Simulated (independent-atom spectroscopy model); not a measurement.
# SmSnRh: ion backscattering

Material: SmSnRh, density 9.463 g/cm³ (from a DFT-relaxed cell). Calculated for a thin film: kinematic factor at the mean atomic weight, Rutherford cross section in the laboratory frame with L'Ecuyer screening, area = atoms × cross section. Energy loss, isotope splitting and nuclear resonances are left out, resolution is ideal, and atoms about as light as the ion give no peak.

Input settings:

```yaml
task: "rbs"
elements: ["Sm", "Sn", "Rh"]
counts: [1, 1, 1]
density: 9.463   # g/cm^3
ion: "Li"
ion_energy: 3.0   # MeV
scattering_angle: 165   # deg
```

Conditions: 3 MeV ⁷Li ions, scattering angle 165°.

```csv
energy (keV),assignment,relative intensity,kinematic factor,cross section (b/sr)
2294,Rh,52.7,0.7645,2.67
2377,Sn,65.1,0.7924,3.30
2497,Sm,100.0,0.8323,5.07
```
